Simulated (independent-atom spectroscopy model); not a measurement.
Simulated characterisation of TiSi₂

Density 4.02 g/cm³ (nominal value); formula mass 104 g/mol; mass fractions Ti 46.0 %, Si 54.0 %.

**Ion backscattering.** Simulated ion backscattering from a thin film (Rutherford cross sections with L'Ecuyer screening, mean atomic weights, no energy loss or resonances); ideal resolution, and atoms about as light as the ion give no peak.

Conditions: 3 MeV ⁷Li ions, scattering angle 120°.

```csv
energy (keV),assignment,relative intensity,kinematic factor,cross section (b/sr)
1392,Si,77.3,0.4641,0.419
1926,Ti,100.0,0.6419,1.08
```

**Neutron scattering length density.** Computed from tabulated neutron scattering lengths and cross sections; absorption goes as the wavelength, and magnetic scattering is left out.

Wavelength 1.798 Å.

- Scattering length density: 1.15 × 10⁻⁶ Å⁻²
- Critical q: 0.00759 Å⁻¹
- Absorption coefficient: 0.150 cm⁻¹
- Incoherent coefficient: 0.0669 cm⁻¹
- N × coherent cross section (no crystal structure): 0.135 cm⁻¹
- 1/e length, absorption and incoherent: 46.2 mm
- X-ray scattering length density at Cu Kα (rₑNΣf₁, Henke): 33.3 × 10⁻⁶ Å⁻²

**Neutron scattering length density.** Calculated from tabulated bound coherent scattering lengths (real part) and cross sections, with absorption scaled as 1/v; nuclear scattering only.

Wavelength 1 Å.

- Scattering length density: 1.15 × 10⁻⁶ Å⁻²
- Critical q: 0.00759 Å⁻¹
- Absorption coefficient: 0.0832 cm⁻¹
- Incoherent coefficient: 0.0669 cm⁻¹
- N × coherent cross section (no crystal structure): 0.135 cm⁻¹
- 1/e length, absorption and incoherent: 66.6 mm
- X-ray scattering length density at Cu Kα (rₑNΣf₁, Henke): 33.3 × 10⁻⁶ Å⁻²

**Neutron scattering length density.** Calculated from tabulated bound coherent scattering lengths (real part) and cross sections, with absorption scaled as 1/v; nuclear scattering only.

Wavelength 10 Å.

| Item | Value |
| --- | --- |
| Scattering length density | 1.15 × 10⁻⁶ Å⁻² |
| Critical q | 0.00759 Å⁻¹ |
| Absorption coefficient | 0.832 cm⁻¹ |
| Incoherent coefficient | 0.0669 cm⁻¹ |
| N × coherent cross section (no crystal structure) | 0.135 cm⁻¹ |
| 1/e length, absorption and incoherent | 11.1 mm |
| X-ray scattering length density at Cu Kα (rₑNΣf₁, Henke) | 33.3 × 10⁻⁶ Å⁻² |
